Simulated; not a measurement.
The relaxed structure here is a generated cell of GaSb: the first start was made by placing the elements on the sites of a structure type, and the end was not matched to a known phase here, so it may be hypothetical. Known forms of GaSb include space group No. 216.

The end point of a relaxation of GaSb. The numbers are results of PBE (plane waves to 420 eV, PAW, scalar-relativistic), not measurements.

```cif
data_Ga2Sb2
_chemical_formula_sum 'Ga2 Sb2'
_space_group_name_H-M_alt 'P 1'
_space_group_IT_number 1
_cell_length_a 5.54285
_cell_length_b 5.54285
_cell_length_c 3.15520
_cell_angle_alpha 90.000
_cell_angle_beta 90.000
_cell_angle_gamma 90.000
loop_
_space_group_symop_operation_xyz
  'x, y, z'
loop_
_atom_site_label
_atom_site_type_symbol
_atom_site_fract_x
_atom_site_fract_y
_atom_site_fract_z
_atom_site_occupancy
Ga1 Ga 0.50000 0.50000 0.50000 1
Ga2 Ga 0.00000 0.00000 0.50000 1
Sb1 Sb 0.50000 0.00000 0.23188 1
Sb2 Sb 0.00000 0.50000 0.76812 1
```

Problem. Find the space group and the Wyckoff positions (tolerance 0.01 Å).

Solution. Space group P4/nmm, origin choice 1 (No. 129); a = 5.543 Å, b = 5.543 Å, c = 3.155 Å, α = 90.00°, β = 90.00°, γ = 90.00°

```
atom  site  symmetry       x       y       z
----  ----  --------  ------  ------  ------
Ga      2b      -4m2  0.5000  0.5000  0.5000
Sb      2c       4mm  0.5000  0.0000  0.2319
```

Problem. Give the shortest distances between elements (the closest pairs, up to four, under 3.6 Å).

Solution. Ga–Sb 2.90 Å; Ga–Ga 3.16 Å; Sb–Sb 3.16 Å.

```yaml
volume_per_atom: 24.23 Å³
density: 6.56 g/cm³
band_gap: zero (metallic)
Density of states at the Fermi level: about 0.45 states/eV/atom (0.05 eV Fermi–Dirac broadening, 9×9×15 k-mesh)
```

No spin polarisation in the result.

The run could not lose the symmetry of its start, so the end can be a saddle point.

It was reached from a disturbed copy of a P4/mmm (No. 123) cell, against which it lies -0.08 eV/atom.
